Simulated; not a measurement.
A generator proposed this cell of TaB₂Mo₂.

```cif
data_structure
_symmetry_space_group_name_H-M 'P6/mmm'
_symmetry_Int_Tables_number 191
_cell_length_a 3.6900
_cell_length_b 3.6900
_cell_length_c 5.5726
_cell_angle_alpha 90.000
_cell_angle_beta 90.000
_cell_angle_gamma 120.000
_cell_volume 65.71
loop_
_atom_site_label
_atom_site_type_symbol
_atom_site_symmetry_multiplicity
_atom_site_Wyckoff_symbol
_atom_site_fract_x
_atom_site_fract_y
_atom_site_fract_z
_atom_site_occupancy
Ta1 Ta 1 b 0.00000 0.00000 0.50000 1
B1 B 2 d 0.33333 0.66667 0.50000 1
Mo1 Mo 2 c 0.33333 0.66667 0.00000 1
```

The calculation used DFT PBE, scalar-relativistic, plane waves, PAW. Plane waves to 420 eV, a k mesh through Γ of 6×6×4 on the computed 5-atom cell and Gaussian smearing (0.10 eV); no spin polarisation.

The zero of energy is the elements' standard structures at the same level; no fitted shifts are applied.

Question: How far from equilibrium is it?

Answer: The pressure is 41.1 GPa (the mean over three directions, positive in compression), the largest force is 0.00 eV/Å (symmetry fixes the atoms), and the energy is +1.83 eV/atom against the elements. The shortest distance is 2.13 Å.

Question: How much does it gain on relaxing, and where does it end?

Answer: Relaxing gains about 1.1 eV/atom (the start's value is from the coarse mesh, so the gain is rough) in 17 ionic steps and ends at +0.75 eV/atom on the finer mesh. The symmetry stays P6/mmm (No. 191). The volume per atom grows by 4.8 %, from 13.1 to 13.8 Å³. The shortest distance goes from 2.13 Å (Ta–B, B–B and Mo–Mo) to 2.11 Å (B–Mo). The ratio c/a of the conventional cell changes by a factor of 0.65. Conventional cell: a = 4.339 Å, c = 4.226 Å. Ta has 6 B at 2.50 Å and 12 Mo at 3.28 Å; B has 2 Mo at 2.11 Å, 3 B at 2.50 Å and 3 Ta at 2.50 Å; Mo is surrounded by 2 B at 2.11 Å, 3 Mo at 2.50 Å, 6 B at 3.28 Å and 6 Ta at 3.28 Å.

The last run used a 12×12×10 mesh (in the run's order of axes) for its 5-atom cell and Gaussian smearing of 0.10 eV. These runs have no spin–orbit coupling, which can matter for Ta. The relaxation can't lower the symmetry of the start. Symmetry constrained the relaxation, so the result can be a saddle point. Another cell of TaB2Mo2 relaxed alike, in P4/mbm (a Materials Project cell), lies 1.21 eV/atom lower, so this cell isn't the stable form at this level.

Wall times, where recorded: PBE single point (2 runs, 5 atoms), 2.6 to 11 s each; PBE cell relaxation (3 runs, 5 to 10 atoms), 35 s to 4.8 min each. They ran on one thread of Arm Neoverse V1. Launch command: `dft run input.yaml --threads 1 --pin off --max-ram 2560MiB --backend cpu --events-out ev --progress --plain --runs-dir out`. Each time covers all that its run computed. The hosts were shared, and the program was a development build.
